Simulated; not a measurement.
Data sheet: Zr (DFT)

Zr:
Space group Im-3m (No. 229); a = 3.5745 Å, b = 3.5745 Å, c = 3.5745 Å, α = 90.00°, β = 90.00°, γ = 90.00°

| atom | site | symmetry | x | y | z |
|---|---|---|---|---|---|
| Zr | 2a | m-3m | 0.0000 | 0.0000 | 0.0000 |
(The calculation used a cell of 1 atom; values per cell refer to that cell.)

Space group Im-3m (No. 229), bcc (W type); conventional cell a = b = c = 3.574 Å, α = β = γ = 90.00°.

Method: DFT-PBE with PAW potentials. Geometry: relaxed at this level of theory. Other levels are named where they apply.

Cell and energy:

- Volume per atom = 22.84 Å³
- Density = 6.63 g/cm³

Electronic structure:

Electronic character: metallic (no gap)
Density of states at the Fermi level: 1.7 states/eV per atom (mean over ±0.08 eV)
Gap with spin–orbit coupling: none (metallic)

Mechanics:

* **Bulk modulus (Birch–Murnaghan fit)**: 87.7 GPa
* **Pressure derivative B′**: 3.0
* **Elastic constants (relaxed ions, GPa)**: C11 = 80.0, C12 = 91.6, C44 = 31.2
* **Mechanical stability**: unstable (C has a negative eigenvalue)

This is a known high-temperature phase of the composition, computed here at zero pressure and temperature. Symmetry was held in the PBE relaxation. The run is not spin-polarised. As this level gives no gap, shear constants depend on the k-mesh and smearing (Fermi–Dirac, 0.1 eV here). Spin–orbit coupling is left out wherever it is not named.

Potentials: the later of the program's two PAW sets.
